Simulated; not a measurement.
Polymorphs of AlPd, each relaxed with PBEsol (plane waves, PAW):

A: P2_13
a = 4.8503 Å, b = 4.8503 Å, c = 4.8503 Å, α = 90.00°, β = 90.00°, γ = 90.00°

| atom | site | symmetry | x | y | z |
|---|---|---|---|---|---|
| Al | 4a | .3. | 0.8444 | 0.8444 | 0.8444 |
| Pd | 4a | .3. | 0.1476 | 0.1476 | 0.1476 |

B: CsCl type (Pm-3m)
a = 3.0420 Å, b = 3.0420 Å, c = 3.0420 Å, α = 90.00°, β = 90.00°, γ = 90.00°

```csv
atom,site,symmetry,x,y,z
Pd,1a,m-3m,0.0000,0.0000,0.0000
Al,1b,m-3m,0.5000,0.5000,0.5000
```

C: rock salt (Fm-3m)
a = b = c = 5.0684 Å, α = β = γ = 90.00°

| atom | site | symmetry | x | y | z |
|---|---|---|---|---|---|
| Pd | 4a | m-3m | 0.0000 | 0.0000 | 0.0000 |
| Al | 4b | m-3m | 0.5000 | 0.5000 | 0.5000 |

Q: Rank these by energy per atom at 0 K (lowest first), as PBEsol gives it.

A: A (+0 meV/atom), B (+39 meV/atom), C (+539 meV/atom)

Built on a structure type that need not be the filed one of that space group: B. Typed or built starts, not in the databases checked: C. Standing as an ambient phase not checked: A; B. Perhaps ordered models of mixed-site phases: A. Unstable at this level: C. All cells were relaxed under the symmetry of their starts (and spin orders); stability against distortions was not tested throughout. Rows with no word on spin ran without spin polarisation. Scalar-relativistic: spin–orbit coupling is off unless named, which matters more the heavier the elements.

Energies hold the estimated change up to a 700 eV cutoff; steps of a few meV lie near the error of the meshes.

Potentials: the later of the program's two PAW sets.
